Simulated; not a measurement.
Structures of NaBF4: which is lowest?

Plane-wave DFT with scalar-relativistic PAW potentials, cutoff 420 eV, Γ-centred meshes chosen by cell and gap, Gaussian smearing with energies taken to zero width. Every cell was relaxed (cell and atoms) in a run of its own, within the symmetry of its start. Functional: PBE+D3(BJ).

A. Cmcm, 12 atoms in the computed cell, a = 6.850 Å, b = 6.242 Å, c = 6.855 Å; sites (symmetry × multiplicity) Na m2m × 4, B m2m × 4, F ..m × 8 + m.. × 8; start: database
B. P1, 12 atoms in the computed cell, a = 4.681 Å, b = 4.697 Å, c = 6.737 Å, α = 89.9°, β = 90.0°, γ = 89.5°; sites (symmetry × multiplicity) Na 1 × 1 + 1 × 1, B 1 × 1 + 1 × 1, F 1 × 1 + 1 × 1 + 1 × 1 + 1 × 1 + 1 × 1 + 1 × 1 + 1 × 1 + 1 × 1; start: built
C. C2, 12 atoms in the computed cell, a = 6.834 Å, b = 6.228 Å, c = 6.842 Å, β = 90.1°; sites (symmetry × multiplicity) Na 1 × 4, B 1 × 4, F 1 × 4 + 1 × 4 + 1 × 4 + 1 × 4; start: built

Q: Rank them by energy. Could pressure change the order?

A:
```csv
structure,group,E − E(lowest) (meV/atom),V (Å³/atom),gap on mesh (eV)
A,Cmcm,0.0,12.21,7.98
B,P1,4.7,12.34,7.85
C,C2,5.9,12.13,7.81
```

A is lowest, 5 meV/atom under B. The two lowest differ in volume by under 3 %, too little for a first-order estimate of what pressure does to that pair (other pairs aren't weighed here); with rigid cells even 3 % in favour of the higher one would need about 2 GPa. Other structures may lie lower than all of these, and vibrations aren't counted.

Timing: 3 timed runs behind this (PBE+D3(BJ) cell relaxation; inputs of 12 atoms) took 18 s to 2.9 min of wall time each, on 2 threads of Intel Xeon Platinum 8488C (Sapphire Rapids). Launch command: `dft run input.yaml --threads 2 --pin off --max-ram 5120MiB --backend cpu --events-out ev --progress --plain --runs-dir out`. The hosts were shared, and the program was a development build.
